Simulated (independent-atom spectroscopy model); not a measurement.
## X-ray reflectivity of CoSi₂ / SrTiO₃

Calculated: specular X-ray reflectivity by Parratt recursion with Névot-Croce roughness and Henke factors; no beam divergence or background; θ is the grazing angle of incidence, not 2θ. Photon energy 8047.8 eV; layers from the top.

```tsv
layer	density (g/cm³)	thickness (nm)	roughness of its top (nm)
CoSi₂	4.29	51.7	0.78
SrTiO₃	5.12	substrate	0.55
```

| θ (°) | log₁₀ R |
| --- | --- |
| 0.07 | -0.02 |
| 0.09 | -0.02 |
| 0.11 | -0.03 |
| 0.13 | -0.04 |
| 0.15 | -0.04 |
| 0.17 | -0.05 |
| 0.19 | -0.06 |
| 0.21 | -0.07 |
| 0.23 | -0.09 |
| 0.25 | -0.12 |
| 0.27 | -0.18 |
| 0.29 | -0.37 |
| 0.31 | -0.70 |
| 0.33 | -0.87 |
| 0.35 | -1.21 |
| 0.37 | -1.32 |
| 0.39 | -1.38 |
| 0.41 | -1.72 |
| 0.43 | -1.71 |
| 0.45 | -1.74 |
| 0.47 | -2.03 |
| 0.49 | -2.10 |
| 0.51 | -2.03 |
| 0.53 | -2.22 |
| 0.55 | -2.46 |
| 0.57 | -2.37 |
| 0.59 | -2.38 |
| 0.61 | -2.63 |
| 0.63 | -2.76 |
| 0.65 | -2.63 |
| 0.67 | -2.69 |
| 0.69 | -2.96 |
| 0.71 | -3.03 |
| 0.73 | -2.89 |
| 0.75 | -2.98 |
| 0.77 | -3.26 |
| 0.79 | -3.29 |
| 0.81 | -3.14 |
| 0.83 | -3.23 |
| 0.85 | -3.52 |

The reflectivity stays below one half from 0.29° on. Away from its ends the grid shows 5 minima deeper than 0.02 in log₁₀ R, and log₁₀ R is -3.5 at 0.85°.
